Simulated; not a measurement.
SnTe2 (R-3m), relaxed and computed with several functionals (plane waves, PAW).

| functional | a (Å) | c (Å) | V (Å³/atom) | ΔH_f (eV/atom) |
|---|---|---|---|---|
| PBE+D3(BJ) | 4.139 | 18.489 | 30.48 | -0.10 |
| LDA | 4.100 | 18.277 | 29.56 | -0.10 |
| r²SCAN+D4 | 4.167 | 19.210 | 32.09 | -0.13 |

Constructed cells (a structure type filled with these elements, in neither database checked): SnTe2, R-3m (Sn on 3a, Te on 6c). Weakly bound layers, chains or molecules computed without a dispersion correction, so cells and soft constants are ill determined: SnTe2, R-3m (Sn on 3a, Te on 6c) with LDA. All cells were relaxed under the symmetry of their starts (and spin orders); stability against distortions was not tested throughout. Scalar-relativistic: spin–orbit coupling is off unless named, which matters more the heavier the elements.

Potentials: the earlier of the program's two PAW sets. The files were generated under PBE; for other functionals the program regenerates the frozen cores, and for LDA and PBEsol the local potential too.

The program is a plane-wave DFT code.

Formation energies count from the lowest solids of the elements computed at the same level, not from gases.
